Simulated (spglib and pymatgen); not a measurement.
## TaS2: a form to analyse

The cell below is in an arbitrary setting: basis, origin, orientation and order of atoms are not standard.

```yaml
crystal:
  lattice:
    - [0.00000, 0.00000, -17.58547]
    - [1.66948, 2.89162, 0.00000]
    - [1.66948, -2.89162, 17.58547]
  atoms:
    - { symbol: S, position: [0.02195, 0.29838, 0.78772] }
    - { symbol: S, position: [0.19817, 0.29838, 0.78772] }
    - { symbol: S, position: [0.52195, 0.29838, 0.78772] }
    - { symbol: S, position: [0.69817, 0.29838, 0.78772] }
    - { symbol: Ta, position: [0.27673, 0.63171, 0.45439] }
    - { symbol: Ta, position: [0.44340, 0.96505, 0.12106] }
```

Reduce this cell to its standard setting and name the space group.

Hexagonal, point group 6/mmm, Pearson symbol hP6; the primitive cell holds 6 atoms. Sites, in one of the equivalent choices of origin:

Space group P6₃/mmc (No. 194); a = 3.3390 Å, b = 3.3390 Å, c = 17.5855 Å, α = 90.00°, β = 90.00°, γ = 120.00°

```json
[
 {"atom": "Ta", "site": "2d", "symmetry": "-6m2", "x": "0.6667", "y": "0.3333", "z": "0.2500"},
 {"atom": "S", "site": "4e", "symmetry": "3m.", "x": "0.0000", "y": "0.0000", "z": "0.1619"}
]
```

Structure: Materials Project mp-1072086, relaxed with DFT. (spglib and pymatgen; tolerance 0.01 Å.)
